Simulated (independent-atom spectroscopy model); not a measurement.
**X-ray reflectivity of WS₂ / HfN / Al₂O₃ / Pt / Si**

Calculated: specular X-ray reflectivity by Parratt recursion with Névot-Croce roughness and Henke factors; no beam divergence or background; θ is the grazing angle of incidence, not 2θ. Photon energy 6930.3 eV; layers from the top.

| layer | density (g/cm³) | thickness (nm) | roughness of its top (nm) |
| --- | --- | --- | --- |
| WS₂ | 6.67 | 5.2 | 0.87 |
| HfN | 11.78 | 8.26 | 0.96 |
| Al₂O₃ | 3.53 | 3.61 | 0.17 |
| Pt | 20.69 | 1.85 | 0.25 |
| Si | 2.33 | substrate | 0.39 |

```tsv
θ (°)	log₁₀ R
0.1	-0.02
0.15	-0.03
0.2	-0.04
0.25	-0.05
0.3	-0.07
0.35	-0.10
0.4	-0.15
0.45	-0.25
0.5	-0.63
0.55	-1.26
0.6	-1.24
0.65	-1.33
0.7	-1.19
0.75	-1.10
0.8	-1.20
0.85	-1.45
0.9	-1.56
0.95	-1.42
1	-1.35
1.05	-1.41
1.1	-1.62
1.15	-1.90
1.2	-2.05
1.25	-2.04
1.3	-2.06
1.35	-2.19
1.4	-2.40
1.45	-2.54
1.5	-2.56
1.55	-2.57
1.6	-2.62
1.65	-2.68
1.7	-2.69
1.75	-2.65
1.8	-2.64
1.85	-2.68
1.9	-2.76
1.95	-2.84
2	-2.91
2.05	-2.95
2.1	-3.02
2.15	-3.12
2.2	-3.26
2.25	-3.43
2.3	-3.60
2.35	-3.77
2.4	-3.96
2.45	-4.20
2.5	-4.50
2.55	-4.87
```

The reflectivity stays below one half from 0.5° on. Away from its ends the grid shows 4 minima deeper than 0.02 in log₁₀ R, and log₁₀ R is -4.9 at 2.55°.
